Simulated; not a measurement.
Ca5Si2N6: Electric field gradients

The cell is a Materials Project structure (computed, not necessarily an observed phase).

```cif
data_Ca5Si2N6
_symmetry_space_group_name_H-M 'C2/c'
_symmetry_Int_Tables_number 15
_cell_length_a 9.8097
_cell_length_b 6.0401
_cell_length_c 12.7263
_cell_angle_alpha 90.000
_cell_angle_beta 100.258
_cell_angle_gamma 90.000
loop_
_atom_site_label
_atom_site_type_symbol
_atom_site_symmetry_multiplicity
_atom_site_Wyckoff_symbol
_atom_site_fract_x
_atom_site_fract_y
_atom_site_fract_z
Ca1 Ca 8 f 0.4353 0.7602 0.5010
Ca2 Ca 4 e 0.5000 0.1188 0.7500
Ca3 Ca 8 f 0.8466 0.9144 0.2837
Si Si 8 f 0.7768 0.8697 0.5759
N15 N 8 f 0.3487 0.9580 0.8525
N16 N 8 f 0.9413 0.0438 0.1274
N17 N 8 f 0.2758 0.9308 0.0622
```

One atom of each set is listed; the run and its k-mesh use a cell of 26 atoms with edges of 5.76, 5.76, 12.73 Å.

The numbers come from a DFT calculation (PBE, plane waves and PAW, scalar-relativistic, 420 eV cutoff, Γ-centred 6×6×3 k-points, Fermi–Dirac smearing 0.02 eV).

C_Q = eQV_zz/h, which is 24.18 MHz for Q = 1 b and V_zz = 10²¹ V/m²; η = (V_xx − V_yy)/V_zz. ν_Q = 3|C_Q|/[2I(2I − 1)].

⁴³Ca: I = 7/2, Q = -40.80 mb; ¹⁴N: I = 1, Q = 20.44 mb. Quadrupole moments are those of Pyykkö's year-2017 table.

```json
{"site": "Ca1", "atoms": "4", "first shell": "6 N at 2.43–2.88 Å; also 1 Ca at 3.17 Å, 1 N at 3.25 Å", "C_Q (MHz)": "-4.55", "η": "0.57", "ν_Q (MHz)": "0.325"}
{"site": "Ca2", "atoms": "2", "first shell": "4 N at 2.35–2.57 Å; also 2 N at 2.96 Å", "C_Q (MHz)": "4.77", "η": "0.74", "ν_Q (MHz)": "0.341"}
{"site": "Ca3", "atoms": "4", "first shell": "5 N at 2.32–2.48 Å", "C_Q (MHz)": "-5.29", "η": "0.34", "ν_Q (MHz)": "0.378"}
{"site": "N15", "atoms": "4", "first shell": "1 Si at 1.74 Å; also 5 Ca at 2.35–2.83 Å", "C_Q (MHz)": "-0.280", "η": "0.89", "ν_Q (MHz)": "0.420"}
{"site": "N16", "atoms": "4", "first shell": "1 Si at 1.71 Å; also 5 Ca at 2.32–2.57 Å", "C_Q (MHz)": "-0.491", "η": "0.61", "ν_Q (MHz)": "0.736"}
{"site": "N17", "atoms": "4", "first shell": "2 Si at 1.78–1.82 Å, angle 83°; also 5 Ca at 2.48–3.25 Å", "C_Q (MHz)": "-0.886", "η": "0.78", "ν_Q (MHz)": "1.33"}
```

Si has no stable isotope with a ground-state quadrupole moment in the table, so these sites are left out.

The largest force is 0.4 eV/Å, so the atoms aren't at the calculated equilibrium and relaxing them would move these values.

The run took 2.5 min of wall time (2.5 min of CPU time) and 1.3 GiB at its peak, on 1 thread of Intel Xeon Platinum 8259CL CPU @ 2.50GHz (Skylake/Cascade Lake) (x86_64; 4 cores open to the job, memory cap 2.5 GiB, no GPU), a shared host with a load of 0.9 a core.
